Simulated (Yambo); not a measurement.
Material: a free-standing BN monolayer (symmetry P-6m2, slab cell 13.0 Å high); a = b = 2.508 Å, c = 13.000 Å, α = β = 90.00°, γ = 120.00° (2 atoms in the cell). The layer was cut from Materials Project entry mp-984 and relaxed with PBE+D3(BJ) in a cell 13.0 Å high, with the Coulomb interaction truncated along z.

With norm-conserving PBE (Quantum ESPRESSO, 84 Ry, no spin-orbit coupling), the gap between the mesh's edge points (K → K) is 4.699 eV.

Q: What does a G0W0 run in Yambo give for it (12×12×1 Γ-centred k mesh, 45 bands and a 6 Ry block in the screening, 45 bands in G with the Bruneval-Gonze terminator, plasmon pole fitted at 27.2 eV, slab-truncated Coulomb interaction, stochastic integration of W near q = 0)?

A: The correction is 2.560 eV, giving 7.259 eV, 1.5 times the PBE value. Among the k points computed, the smallest G0W0 gap is 6.43 eV, K → Γ. Convergence of the G0W0 settings was not tested.
